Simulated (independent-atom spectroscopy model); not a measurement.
Calculated: specular X-ray reflectivity by Parratt recursion with Névot-Croce roughness and Henke factors; no beam divergence or background; θ is the grazing angle of incidence, not 2θ. Photon energy 8047.8 eV (λ = 1.5406 Å).

Task: A film of Au lies on GaAs (density 5.32 g/cm³, roughness 0.34 nm). What thickness, density and surface roughness give this curve?

(θ (°), log₁₀ R): (0.100, -0.02), (0.150, -0.03), (0.200, -0.04), (0.250, -0.05), (0.300, -0.07), (0.350, -0.10), (0.400, -0.14), (0.450, -0.20), (0.500, -0.31), (0.550, -0.48), (0.600, -0.77), (0.650, -1.23), (0.700, -1.98), (0.750, -2.51), (0.800, -2.05), (0.850, -1.86), (0.900, -1.86), (0.950, -1.97), (1.000, -2.19), (1.050, -2.54), (1.100, -3.12), (1.150, -4.66), (1.200, -3.75), (1.250, -3.19), (1.300, -2.99), (1.350, -2.94), (1.400, -3.01), (1.450, -3.16), (1.500, -3.40), (1.550, -3.78), (1.600, -4.30), (1.650, -4.58), (1.700, -4.24), (1.750, -3.99), (1.800, -3.88), (1.850, -3.87), (1.900, -3.94), (1.950, -4.07), (2.000, -4.26), (2.050, -4.49), (2.100, -4.70), (2.150, -4.78), (2.200, -4.74), (2.250, -4.67), (2.300, -4.64), (2.350, -4.66), (2.400, -4.72), (2.450, -4.81), (2.500, -4.93), (2.550, -5.05), (2.600, -5.16), (2.650, -5.22), (2.700, -5.25), (2.750, -5.27), (2.800, -5.30), (2.850, -5.34), (2.900, -5.39), (2.950, -5.46), (3.000, -5.54), (3.050, -5.62)

Result: The curve was made with thickness 8.52 nm, density 16.79 g/cm³ and roughness 0.73 nm. In a fit the fringe spacing fixes the thickness, the fringe contrast, and the critical angle where the film's is the higher one, the density, and the decay at high angle the roughness. Three successive clear minima on this grid, from 1.15° to 2.15°, give λ/(2Δsin θ) ≈ 8.8 nm without a refraction correction.
